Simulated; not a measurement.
ZrB2W3: balancing the decomposition

Method: DFT PBE, scalar-relativistic, plane waves, PAW. Settings: cutoff 420 eV, Γ-centred meshes spaced at most about 0.3 Å⁻¹, and about 0.25 Å⁻¹ or finer for metals (2π included), Gaussian smearing. No spin polarisation.

The zero of energy is the elements' standard structures at the same level; no fitted shifts are applied.

Temperature and zero-point effects are left out. Spin–orbit coupling, which can matter for W, is left out.

A trial structure of ZrB2W3 (reached from: NaH2Pd3 type (Cmmm); relaxed: space group Cmmm (No. 65), a = 6.054 Å, b = 9.251 Å, c = 3.071 Å) has a formation energy of -0.019 eV/atom. At its composition the lowest mixture among the elements and 9 reference phases computed alike (others may be missing) consists of these:

```tsv
phase	source	ΔE_f (eV/atom)
W (solid)	element	0.000
ZrB2 (P6/mmm)	Materials Project	-1.019
```

Task: Write the balanced decomposition and find its energy per atom, per formula unit and per mole of formula units.

Result: Balancing Zr, B and W gives ZrB2W3 → 3 W + ZrB2. The left side holds 6 atoms, and the products take 3/6 (W) and 3/6 (ZrB2) of them. The mixture therefore lies at 3/6 × (0.000) + 3/6 × (-1.019) = -0.510 eV/atom. The reaction energy is -0.510 − (-0.019) = -0.491 eV/atom. Times 6 atoms that is -2.946 eV per ZrB2W3, and times 96.485 it is -284 kJ per mole of ZrB2W3. Decomposition is downhill, so the trial structure is unstable against this mixture.
